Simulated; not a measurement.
MgGaNO in space group P3m1 (No. 156; Ga on 1b, Mg on 1c, O on 1b, N on 1c) at seven volumes, r²SCAN in a plane-wave PAW code, shape and atoms relaxed at each. One row is withheld.

| V (Å³/atom) | P (GPa) | gap on the k-mesh (eV) |
|---|---|---|
| 10.617 | 17.25 | 3.23 |
| 10.967 | 10.71 | 3.00 |
| 11.317 | 4.98 | 2.80 |
| 11.667 | 0.02 | 2.61 |
| 12.017 | -4.26 | 2.42 |
| 12.367 | -7.94 | 2.25 |
| 12.717 | ? | ? |

**Question.** Fit the shown pressures and predict the withheld one.

**Answer.** Third-order Birch–Murnaghan: P = (3/2)B₀(x^(7/2) − x^(5/2))[1 + (3/4)(B′ − 4)(x − 1)] with x = (V₀/V)^(2/3). Least squares on the six rows gives V₀ = 11.670 Å³/atom, B₀ = 153.0 GPa, B′ = 3.75. At V = 12.717, x = 0.9443 and P = -11.19 GPa. The run itself gave -11.08 GPa.

**Question.** Do the same for the gap.

**Answer.** A parabola in y = ln(V/V₀) gives E_g = 2.60 + (-6.3)y + (3)y² eV; at y = 0.0859 that is 2.09 eV. The run gave 2.08 eV.

The start of the workflow was typed in or built on a structure type; neither database checked (COD, Materials Project) lists it. Whether it is the stable phase at ambient conditions was not checked. The r²SCAN relaxation kept the symmetry of its start; whether a distortion lowers the energy is not shown. The volume moved by -18 % from the start of the relaxation. Spin–orbit coupling is left out wherever it is not named.

Potentials: the earlier of the program's two PAW sets. The files were generated under PBE; for other functionals the program regenerates the frozen cores, and for LDA and PBEsol the local potential too.
